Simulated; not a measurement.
Ca3BiN (anti-perovskite, space group No. 221) at seven volumes, PBE in a plane-wave PAW code, scaled uniformly. One row is withheld.

```
V (Å³/atom)  P (GPa)  gap on the k-mesh (eV)
-----------  -------  ----------------------
21.566          6.22                    0.25
22.277          3.81                    0.30
22.988          1.76                    0.35
23.699          0.00                    0.39
24.410         -1.51                    0.43
25.121             ?                       ?
25.832         -3.91                    0.50
```

### Question
Fit the shown pressures and predict the withheld one.

### Answer
P = (3/2)B₀(x^(7/2) − x^(5/2))[1 + (3/4)(B′ − 4)(x − 1)] with x = (V₀/V)^(2/3). Least squares on the six rows gives V₀ = 23.698 Å³/atom, B₀ = 54.2 GPa, B′ = 4.15. At V = 25.121, x = 0.9619 and P = -2.80 GPa. The run itself gave -2.80 GPa.

### Question
Do the same for the gap.

### Answer
A parabola in y = ln(V/V₀) gives E_g = 0.39 + (1.4)y + (-1)y² eV; at y = 0.0583 that is 0.47 eV. The run gave 0.47 eV.

Space group Pm-3m (anti-perovskite). The workflow started from an entry of the Crystallography Open Database (COD). Its standing as an ambient phase is unchecked. The cell was relaxed with PBE under the symmetry of its start; its stability against distortions is not shown here. Scalar-relativistic: spin–orbit coupling is off unless named, which matters more the heavier the elements.

Potentials: the later of the program's two PAW sets.
